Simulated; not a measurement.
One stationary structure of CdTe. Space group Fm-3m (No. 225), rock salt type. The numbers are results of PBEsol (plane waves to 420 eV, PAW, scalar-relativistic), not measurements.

```cif
data_Cd4Te4
_chemical_formula_sum 'Cd4 Te4'
_space_group_name_H-M_alt 'Fm-3m'
_space_group_IT_number 225
_space_group_name_Hall '-F 4 2 3'
_cell_length_a 5.99899
_cell_length_b 5.99899
_cell_length_c 5.99899
_cell_angle_alpha 90.000
_cell_angle_beta 90.000
_cell_angle_gamma 90.000
loop_
_atom_site_label
_atom_site_type_symbol
_atom_site_symmetry_multiplicity
_atom_site_Wyckoff_symbol
_atom_site_fract_x
_atom_site_fract_y
_atom_site_fract_z
_atom_site_occupancy
Cd1 Cd 4 b 0.50000 0.50000 0.50000 1
Te1 Te 4 a 0.00000 0.00000 0.00000 1
```
(The calculation used a cell of 2 atoms; values per cell refer to that cell.)

```json
{
  "volume_per_atom": "26.99 Å³",
  "band_gap": "zero (metallic)",
  "Density of states at the Fermi level": "about 0.49 states/eV/atom (0.05 eV Fermi–Dirac broadening, 13×13×13 k-mesh)",
  "shortest_distances": "Cd–Te 3.00 Å",
  "k-mesh": "13×13×13"
}
```

Band energies at high-symmetry points (eV from the Fermi level; labels of this space group; no spin-orbit coupling), from −5 eV up to 3.6 eV:

| point | energies |
|---|---|
| Γ | -0.50 -0.50 -0.50 0.52 |
| X | -4.43 -2.24 -2.24 -1.34 |
| U | -4.08 -3.90 -1.57 0.70 |
| K | -4.08 -3.90 -1.57 0.70 |
| L | 0.01 0.01 2.63 |
| W | -3.60 -3.47 -3.47 2.51 |

No spin polarisation in the result.

The run could not lose the symmetry of its start.

The first start was generated by placing the elements on the sites of a structure type. A measured structure of CdTe has the same space group, Fm-3m (No. 225); the sites were not compared with it. Rock-salt CdTe is a high-pressure form, relaxed here at zero pressure; the form stable at ambient pressure is zinc blende (space group No. 216), a semiconductor.
